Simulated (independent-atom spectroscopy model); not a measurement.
**X-ray reflectivity of SiO₂ / Si**

Simulated: specular X-ray reflectivity by Parratt recursion with Névot-Croce roughness and Henke factors; no beam divergence or background; θ is the grazing angle of incidence, not 2θ. Photon energy 6930.3 eV; layers from the top.

| layer | density (g/cm³) | thickness (nm) | roughness of its top (nm) |
| --- | --- | --- | --- |
| SiO₂ | 2.11 | 18.7 | 0.55 |
| Si | 2.33 | substrate | 0.86 |

```csv
θ (°),log₁₀ R
0.1,-0.01
0.15,-0.01
0.2,-0.02
0.25,-0.09
0.3,-1.29
0.35,-1.46
0.4,-1.79
0.45,-2.20
0.5,-2.46
0.55,-2.54
0.6,-2.65
0.65,-2.86
0.7,-3.11
0.75,-3.28
0.8,-3.32
0.85,-3.38
0.9,-3.52
0.95,-3.72
1,-3.88
1.05,-3.93
1.1,-3.96
1.15,-4.06
1.2,-4.22
1.25,-4.37
1.3,-4.44
1.35,-4.47
1.4,-4.54
1.45,-4.66
1.5,-4.80
1.55,-4.90
1.6,-4.94
1.65,-4.99
1.7,-5.09
1.75,-5.21
1.8,-5.32
1.85,-5.38
1.9,-5.43
1.95,-5.51
2,-5.61
2.05,-5.72
2.1,-5.81
2.15,-5.87
2.2,-5.93
2.25,-6.02
2.3,-6.13
2.35,-6.22
2.4,-6.29
2.45,-6.36
2.5,-6.44
2.55,-6.54
2.6,-6.63
2.65,-6.71
2.7,-6.79
2.75,-6.87
2.8,-6.96
2.85,-7.05
2.9,-7.14
2.95,-7.23
3,-7.31
3.05,-7.40
```

The reflectivity stays below one half from 0.3° on. Away from its ends the grid shows no minima deeper than 0.02 in log₁₀ R, and log₁₀ R is -7.4 at 3.05°.
